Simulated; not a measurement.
PrPb3:
```
CELL_PARAMETERS angstrom
      4.92121     0.00000     0.00000
      0.00000     4.92121     0.00000
      0.00000     0.00000     4.92121
ATOMIC_POSITIONS crystal
  Pr 0.00000 0.00000 0.00000
  Pb 0.00000 0.50000 0.50000
  Pb 0.50000 0.00000 0.50000
  Pb 0.50000 0.50000 0.00000
```
The run started spin-polarised and ended ferromagnetic.

Relaxed with r²SCAN. Special points in fractions of this cell's reciprocal vectors: Γ (0.000, 0.000, 0.000); X (0.000, 0.500, 0.000); M (0.500, 0.500, 0.000); R (0.500, 0.500, 0.500).

List the band energies nearest the Fermi level at these points for r²SCAN (plane waves, PAW).

In eV from the Fermi level; about four levels below and three above (degenerate sets whole), none deeper than 8.9 eV; points with the same levels are listed once.

```csv
k,below,above
Γ ↑,-2.64 -2.64 -2.64 -0.41 -0.41 -0.41,1.67 1.67 1.67
X ↑,-0.59 -0.38 -0.31 -0.11,0.28 0.69 0.99
M ↑,-1.05 -0.46 -0.33 -0.16,0.27 0.56 0.91
R ↑,-2.97 -2.97 -2.97 -0.22 -0.22 -0.22,1.74 1.74 1.74
Γ ↓,-7.09 -7.09 -2.58 -2.58 -2.58,1.41 1.41 1.41
X ↓,-2.35 -2.35 -1.46 -0.11,0.16 0.19 1.07
M ↓,-4.04 -1.08 -1.08 -1.04,0.29 0.49 0.51
R ↓,-4.50 -2.88 -2.88 -2.88,2.63 2.63 2.63
```

Space group Pm-3m (Cu3Au type). The first step of the workflow began from a Materials Project structure, measured or hypothetical; the Crystallography Open Database files this formula in space group No. 221, but the cells were not matched. Its standing as an ambient phase is unchecked. The cell was relaxed with r²SCAN under the symmetry of its start; whether a distortion lowers the energy is not shown. Spin order of the final state: ferromagnetic, the only order run, not a proven ground state. The cell computed holds one magnetic atom, so no antiferromagnetic order was within reach. The 4f shell is in the valence, and the state reached may lie above the lowest one. This electronic state has lower symmetry than the lattice: the triplets at Γ and R survive, but levels that Pm-3m would keep in pairs, as along Γ–X, are split, most in the ↑ channel. The levels at X and M belong to this broken-symmetry state. Other orbital occupations within this spin state were not tried. No Hubbard U is applied. Spin–orbit coupling is left out wherever it is not named.

Potentials: the later of the program's two PAW sets.
